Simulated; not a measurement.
Total density of states per atom from plane-wave PAW r²SCAN+D4, in 0.25 eV bins, energy from the valence-band maximum:

| E (eV) | states/eV/atom |
|---|---|
| -7.90 | 0.26 |
| -7.65 | 0.19 |
| -7.40 | 0.22 |
| -7.15 | 0.45 |
| -6.90 | 0.08 |
| -6.65 | 0.06 |
| -6.40 | 0.06 |
| -6.15 | 0.06 |
| -5.90 | 0.08 |
| -5.65 | 0.31 |
| -5.40 | 0.53 |
| -5.15 | 0.26 |
| -4.90 | 0.25 |
| -4.65 | 0.42 |
| -4.40 | 0.61 |
| -4.15 | 0.96 |
| -3.90 | 0.45 |
| -3.65 | 0.63 |
| -3.40 | 0.58 |
| -3.15 | 0.51 |
| -2.90 | 0.68 |
| -2.65 | 0.69 |
| -2.40 | 1.00 |
| -2.15 | 0.69 |
| -1.90 | 0.90 |
| -1.65 | 0.70 |
| -1.40 | 0.84 |
| -1.15 | 0.41 |
| -0.90 | 0.59 |
| -0.65 | 0.39 |
| -0.40 | 0.27 |
| -0.15 | 0.12 |
| 0.10 | 0.00 |
| 0.35 | 0.00 |
| 0.60 | 0.00 |
| 0.85 | 0.13 |
| 1.10 | 0.21 |
| 1.35 | 0.41 |
| 1.60 | 0.64 |
| 1.85 | 0.79 |
| 2.10 | 0.85 |
| 2.35 | 0.68 |
| 2.60 | 0.49 |
| 2.85 | 0.95 |
| 3.10 | 0.57 |
| 3.35 | 0.50 |
| 3.60 | 0.86 |
| 3.85 | 0.39 |
| 4.10 | 0.21 |
| 4.35 | 0.38 |
| 4.60 | 0.56 |
| 4.85 | 0.96 |

Which compound is it?
A. FSi2, diamond (111) sheet of 2 bilayers layer
B. MoS2, 1H layer
C. MoAs4Si2, MA2Z4 (prismatic core, outer Z over the empty site)-type layer
D. WGeN4Si, Janus MA2Z4-type layer

C, MoAs4Si2, MA2Z4 (prismatic core, outer Z over the empty site)-type layer

Space group P-6m2 (MA2Z4 (prismatic core, outer Z over the empty site)-type). The layer was typed in or built on a layer type; whether it exists free-standing was not checked. The cell was relaxed with r²SCAN+D4 under the symmetry of its start; whether a distortion lowers the energy is not shown. No spin polarisation was allowed. Scalar-relativistic: spin–orbit coupling is off unless named, which matters more the heavier the elements.

Potentials: the later of the program's two PAW sets.
